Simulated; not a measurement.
Energies of structures of BeS at several levels, each column relative to the first row (F-43m, cF8, zinc blende type), in eV/atom. Geometries are relaxed with PBEsol (plane waves to 420 eV, PAW, scalar-relativistic) unless a column says relaxed; all runs are the program, PAW (cutoffs: HSE06 on this geometry 420 eV). Columns compare only within themselves.

| structure | PBEsol | HSE06 on this geometry |
|---|---|---|
| F-43m, cF8, zinc blende type | 0.000 | 0.00 |
| P6₃mc, hP8, AFLOW prototype AB_hP8_186_ab_ab (B5, as in SiC) | +0.002 | ___ |
| P6₃mc, hP4, wurtzite type | +0.006 | ___ |
| P6₃/mmc, hP4, NiAs type | +0.452 | ___ |

### Question
Some entries are withheld; supply them.

### Answer

- P6₃mc, hP8, AFLOW prototype AB_hP8_186_ab_ab (B5, as in SiC), HSE06 on this geometry: 0.00
- P6₃mc, hP4, wurtzite type, HSE06 on this geometry: +0.01
- P6₃/mmc, hP4, NiAs type, HSE06 on this geometry: +0.56

At HSE06 on this geometry, F-43m, cF8, zinc blende type and P6₃mc, hP8, AFLOW prototype AB_hP8_186_ab_ab (B5, as in SiC) are level within the accuracy. HSE06 energies come from a coarser k-mesh.

1 run with a doubtful electronic state, a coarser numerical grid, an end not at rest or a source that can't be used is left out. 7 generated cells of layers, chains or molecules, poorly bound without dispersion, are left out. Each run could gain symmetry but not lose that of its start, so entries can be saddle points. From databases, or of a type measured for this composition: F-43m, cF8, zinc blende type; the others are generated cells (placed on structure types, drawn at random, substituted or restacked) that were not matched to a known phase here. Static energies at zero pressure. No spin polarisation in the result.
